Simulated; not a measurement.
MgInGaO$_{4}$:
```yaml
crystal:
  lattice:
    - [1.66872, 0.96343, 8.42821]
    - [-1.66872, 0.96343, 8.42821]
    - [0.00000, -1.92687, 8.42821]
  atoms:
    - { symbol: In, position: [0.99799, 0.99799, 0.99799] }
    - { symbol: Ga, position: [0.21233, 0.21233, 0.21233] }
    - { symbol: Mg, position: [0.78439, 0.78439, 0.78439] }
    - { symbol: O, position: [0.13515, 0.13515, 0.13515] }
    - { symbol: O, position: [0.87616, 0.87616, 0.87616] }
    - { symbol: O, position: [0.28841, 0.28841, 0.28841] }
    - { symbol: O, position: [0.70557, 0.70557, 0.70557] }
```

Relaxed with r²SCAN. Special points in fractions of this cell's reciprocal vectors: Γ (0.000, 0.000, 0.000); T (0.500, 0.500, 0.500); H2 (0.825, 0.175, 0.500); H0 (0.500, -0.175, 0.175); L (0.500, 0.000, 0.000); S0 (0.338, -0.338, 0.000); S2 (0.662, 0.000, 0.338); F (0.500, 0.000, 0.500).

Q: List the band energies nearest the valence-band maximum at these points for plane-wave PAW r²SCAN.

A: In eV from the valence-band maximum; about four levels below and three above (degenerate sets whole), none deeper than 8.9 eV; points with the same levels are listed once.

```tsv
k	below	above
Γ	-0.60 -0.60 -0.20 -0.20 -0.13	2.76 5.66 6.84
T	-0.65 -0.65 -0.19 -0.19	3.83 4.48 7.12
H2	-1.12 -0.62 -0.23 -0.08	7.77 9.05 9.10
L	-0.75 -0.45 -0.17 -0.07	6.54 7.30 8.33
S0	-1.14 -0.62 -0.23 -0.08	7.77 9.06 9.11
F	-0.87 -0.77 -0.46 -0.01	6.62 7.14 8.34
```

Space group R3m. A made-up cell: these elements were put on the sites of a structure type; neither database checked (COD, Materials Project) lists it. Whether it is the stable phase at ambient conditions was not checked. The cell was relaxed with r²SCAN under the symmetry of its start; its stability against distortions is not shown here. Scalar-relativistic: spin–orbit coupling is off unless named, which matters more the heavier the elements.

Potentials: the earlier of the program's two PAW sets. The files were generated under PBE; for other functionals the program regenerates the frozen cores, and for LDA and PBEsol the local potential too.
